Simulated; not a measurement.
Mo2N:
```cif
data_Mo8N4
_chemical_formula_sum 'Mo8 N4'
_space_group_name_H-M_alt 'I41/amd :1'
_space_group_IT_number 141
_space_group_name_Hall 'I 4bw 2bw -1bw'
_cell_length_a 4.25410
_cell_length_b 4.25410
_cell_length_c 7.92774
_cell_angle_alpha 90.000
_cell_angle_beta 90.000
_cell_angle_gamma 90.000
loop_
_atom_site_label
_atom_site_type_symbol
_atom_site_symmetry_multiplicity
_atom_site_Wyckoff_symbol
_atom_site_fract_x
_atom_site_fract_y
_atom_site_fract_z
_atom_site_occupancy
Mo1 Mo 8 e 0.00000 0.00000 0.23644 1
N1 N 4 b 0.00000 0.00000 0.50000 1
```
(The calculation used a cell of 6 atoms; values per cell refer to that cell.)

Relaxed at zero pressure with plane-wave PAW r²SCAN.

Task: The volume is lowered by 3 % and shape and atoms relax at that volume. What pressure results, and how do the axes share the change?

Result: 10.3 GPa; a -0.9 %, b -0.9 %, c -1.3 %; the energy rises by 11 meV/atom.

Task: Give the new structure.

Result: 
Space group I4₁/amd, origin choice 1 (No. 141); a = 4.2176 Å, b = 4.2176 Å, c = 7.8235 Å, α = 90.00°, β = 90.00°, γ = 90.00°

| atom | site | symmetry | x | y | z |
|---|---|---|---|---|---|
| Mo | 8e | 2mm. | 0.0000 | 0.0000 | 0.2351 |
| N | 4b | -4m2 | 0.0000 | 0.0000 | 0.5000 |

The phase is kept; no other phase was compared at this pressure.

Space group I4_1/amd (anti-anatase). The first step of the workflow began from a Materials Project structure, measured or hypothetical; the Crystallography Open Database files this formula in space group No. 141, but the cells were not matched. Its standing as an ambient phase is unchecked. The r²SCAN relaxation kept the symmetry of its start; its stability against distortions is not shown here. The run is not spin-polarised.

Potentials: the later of the program's two PAW sets.
